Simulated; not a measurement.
# Calculated quadrupolar parameters for SnO at a changed volume

The cell is a measured structure from the Crystallography Open Database (COD), relaxed with PBE at fixed cell and then changed (volume scaled by 1.06, ions relaxed).

```cif
data_structure
_symmetry_space_group_name_H-M 'P 1'
_symmetry_Int_Tables_number 1
_cell_length_a 3.8731
_cell_length_b 3.8731
_cell_length_c 4.9357
_cell_angle_alpha 90.000
_cell_angle_beta 90.000
_cell_angle_gamma 90.000
_cell_volume 74.04
loop_
_atom_site_label
_atom_site_type_symbol
_atom_site_fract_x
_atom_site_fract_y
_atom_site_fract_z
_atom_site_occupancy
Sn1 Sn 0.50000 0.00000 0.23370 1
Sn2 Sn 0.00000 0.50000 0.76630 1
O3 O 0.00000 0.00000 0.00000 1
O4 O 0.50000 0.50000 0.00000 1
```

Atom numbers follow the list; atoms alike are taken as one site, whose name carries the number of the first.

Method: Kohn–Sham DFT, PBE, plane waves and PAW, scalar-relativistic, 420 eV cutoff, Γ-centred 12×12×10 k-points, Fermi–Dirac smearing 0.05 eV.

Conventions: |V_zz| ≥ |V_yy| ≥ |V_xx|, η = (V_xx − V_yy)/V_zz, C_Q = eQV_zz/h.

¹⁷O: I = 5/2, Q = -25.58 mb. Q values from Pyykkö, Mol. Phys. 116, 1328 (2018).

```tsv
site	atoms (order as listed)	first shell	V_xx, V_yy, V_zz (10²¹ V/m²)	η	C_Q (MHz)
Sn	1, 2	4 O at 2.25 Å	8.20, 8.20, -16.39	0.00	–
O	3, 4	4 Sn at 2.25 Å	0.12, 0.12, -0.24	0.00	0.146
```

An axis of threefold or higher order runs through Sn and O, so V_zz lies along it and η is zero.

Sn has no stable isotope with a ground-state quadrupole moment in the table, so no C_Q is given.

Without spin–orbit coupling (the program notes it for Sn) the gradients can shift by some per cent, and by up to a factor of two, as the program warns. With a gap of 0.4 eV under a smearing of 0.05 eV the band edges are partly filled, so small gradients can hang on the smearing and the k-mesh.

The relaxation (5 steps) took 34 s of wall time (34 s of CPU time) and 0.62 GiB at its peak, on 1 thread of Intel Xeon 6975P-C (Granite Rapids) (x86_64; 16 cores open to the job, memory cap 3.0 GiB, no GPU), a shared host with a load of 0.6 a core.
